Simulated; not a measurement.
ThTe in the WC-type structure

The computed numbers are results of PBEsol, scalar-relativistic (no spin polarisation) in a plane-wave PAW code at 420 eV, 10×10×8 k-mesh, Gaussian smearing of 0.05 eV; PAW files: the program's generated set soft_2.

```
Th Te
1.0
     3.96405    0.00000    0.00000
    -1.98202    3.43296    0.00000
     0.00000    0.00000    4.44622
Th Te
1 1
Direct
  0.00000 0.00000 0.00000
  0.66667 0.33333 0.50000
```

The start was a prototype's sites filled with these elements. The Crystallography Open Database lists the compound in space group Pm-3m, so this is a trial structure.

The cell is relaxed to zero pressure at this level.

The cell has space group P-6m2 (read at 0.01 Å). In it the stress is 0.02, 0.02, -0.02, 0.00, 0.00, 0.00 GPa and the largest force component 0.000 eV/Å. Each change below starts from this cell, without further relaxation. Stress is in GPa, positive in compression, in the order xx, yy, zz, yz, xz, xy; energies are counted from the cell above and are free energies with the smearing's entropy, which match forces and stress in a metal.

Question: What happens when atom 1 (Th) is moved by 0.12 Å along x?

Answer: The energy changes by 35.3 meV per cell, and the force on it along the shift is -0.587 eV/Å (−F/u = 4.89 eV/Å²). Stress: 0.08, 0.13, 0.52, 0.00, 0.00, 1.65.
```
atom  Fx (eV/Å)      Fy     Fz
 Th1     -0.587  -0.068  0.000
 Te2      0.587   0.068  0.000
```
In a harmonic crystal the energy would rise by −½F·u = ½ × 4.89 × 0.12² eV = 35.2 meV, which matches.

Question: A single strain component, atoms carried along, gave the stress 0.07, 0.05, 0.05, 0.00, -1.43, 0.00. Which component, and about how large?

Answer: An engineering strain of 2 % in xz; the energy changes by 5.4 meV per cell.

These numbers lack spin–orbit coupling.

Run times: 3 timed runs behind this (PBEsol single point; inputs of 2 atoms) needed 3.7 to 4.7 s of wall time each, on 4 threads (processor not recorded). The program was a development build.
